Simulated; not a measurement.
ZnCu2GeS4 in space group I-4 (No. 82; Pearson symbol tI16), r²SCAN in a plane-wave PAW code, all energies at zero smearing, with the estimated change up to a 700 eV cutoff added, with one set of potentials and settings (totals compare only within such a set). Cell of 8 atoms (2 Cu, 1 Zn, 1 Ge, 4 S): -24518.852 eV.

```
element                reference phase  E (eV/atom)
-------  -----------------------------  -----------
Cu          Fm-3m, 1 atoms in the cell   -6631.2396
Zn       P6_3/mmc, 2 atoms in the cell   -3325.6729
Ge          Fd-3m, 2 atoms in the cell   -4302.9041
S           P2/c, 32 atoms in the cell    -905.8156
```

Formation energy per atom, worked out: (-24518.852 − 2×(-6631.2396) − 1×(-3325.6729) − 1×(-4302.9041) − 4×(-905.8156))/8 = -0.567 eV/atom (-55 kJ per mol of atoms), at 0 K, without zero-point energy or fitted corrections.

Symmetry was held in the r²SCAN relaxation. No spin polarisation was allowed. The references are the lowest solids computed at this level, not always the standard phases.

Potentials: the later of the program's two PAW sets.
